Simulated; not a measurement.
ZrCl₄ in space group P2/c (No. 13; Zr on 2e, Cl on 4g, Cl on 4g) at seven volumes, LDA in a plane-wave PAW code, shape and atoms relaxed at each. One row is withheld.

```csv
V (Å³/atom),P (GPa),gap on the k-mesh (eV)
22.924,2.10,3.08
23.680,1.20,3.18
24.436,0.53,3.28
25.192,0.00,3.36
25.947,-0.38,3.44
26.703,-0.62,3.50
27.459,?,?
```

**Question.** Fit the shown pressures and predict the withheld one.

**Answer.** P = (3/2)B₀(x^(7/2) − x^(5/2))[1 + (3/4)(B′ − 4)(x − 1)] with x = (V₀/V)^(2/3). Least squares on the six rows gives V₀ = 25.203 Å³/atom, B₀ = 14.5 GPa, B′ = 9.48. At V = 27.459, x = 0.9444 and P = -0.81 GPa. The run itself gave -0.79 GPa.

**Question.** Do the same for the gap.

**Answer.** A parabola in y = ln(V/V₀) gives E_g = 3.36 + (2.6)y + (-4)y² eV; at y = 0.0857 that is 3.56 eV. The run gave 3.56 eV.

The first step of the workflow began from a Materials Project structure, measured or hypothetical; the Crystallography Open Database files this formula in space group No. 13, but the cells were not matched. Whether it is the stable phase at ambient conditions was not checked. The LDA relaxation kept the symmetry of its start; whether a distortion lowers the energy is not shown. The run is not spin-polarised. A crystal of weakly bound chains computed without a dispersion correction: the cell and the soft elastic constants depend strongly on that. Spin–orbit coupling is left out wherever it is not named.

Potentials: the later of the program's two PAW sets.
